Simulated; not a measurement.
Relaxed candidate structures of RbCl:

A. Pm-3m (No. 221), cP2, CsCl type; a = 3.8869 Å, b = 3.8869 Å, c = 3.8869 Å, α = 90.00°, β = 90.00°, γ = 90.00°; Rb 1a (0.000, 0.000, 0.000); Cl 1b (0.500, 0.500, 0.500)

B. Fm-3m (No. 225), cF8, rock salt type; a = b = c = 6.5432 Å, α = β = γ = 90.00°; Cl 4a (0.000, 0.000, 0.000); Rb 4b (0.500, 0.500, 0.500)

Question: Rank these by energy per atom (lowest first), as PBEsol (plane waves to 420 eV, PAW, scalar-relativistic) gives it.

Answer: B (reference, the lowest of the structures calculated here), A (+34 meV/atom)

Question: Give each candidate's band gap.

Answer: No candidate is metallic. A: 4.94 eV (no spin-orbit coupling); B: 4.90 eV (no spin-orbit coupling).

Each run could gain symmetry but not lose that of its start, so entries can be saddle points.  Energies are at zero temperature and pressure, without zero-point motion. Both runs use a 9×9×9 Gamma-centred k-mesh. No spin polarisation in the result.
